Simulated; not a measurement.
A starting guess for SnO:

```xyz
4
Lattice="3.6178 0.0000 0.0000 -1.8089 3.1331 0.0000 0.0000 0.0000 5.9252" Properties=species:S:1:pos:R:3 pbc="T T T"
Sn     1.8089     1.0444     0.0000
Sn     0.0000     2.0888     2.9626
O      1.8089     1.0444     3.7044
O      0.0000     2.0888     0.7418
```

Task: What pressure and largest force component does the unnamed program at the PBE level (PAW) find here?

Result: 20.4 GPa and 0.16 eV/Å.

Task: Cell and atoms are relaxed under the start's symmetry. What changes?

Result: The volume grows by 22.7 % and the energy changes by -237 meV/atom; space group P6_3mc. Structure at the end of this first relaxation, on a coarse k-mesh:
```xyz
4
Lattice="4.1523 0.0000 0.0000 -2.0762 3.5960 0.0000 0.0000 0.0000 5.5207" Properties=species:S:1:pos:R:3 pbc="T T T"
Sn     2.0762     1.1987     0.0697
Sn     0.0000     2.3974     2.8301
O      2.0762     1.1987     3.3818
O      0.0000     2.3974     0.6215
```

The cell is a constructed one: a structure type filled with these elements; neither database checked (COD, Materials Project) lists it. It is not the phase usual at ambient conditions (space group No. 129). Symmetry was held in the PBE relaxation; whether a distortion lowers the energy is not shown. Scalar-relativistic: spin–orbit coupling is off unless named, which matters more the heavier the elements.

Potentials: the later of the program's two PAW sets.
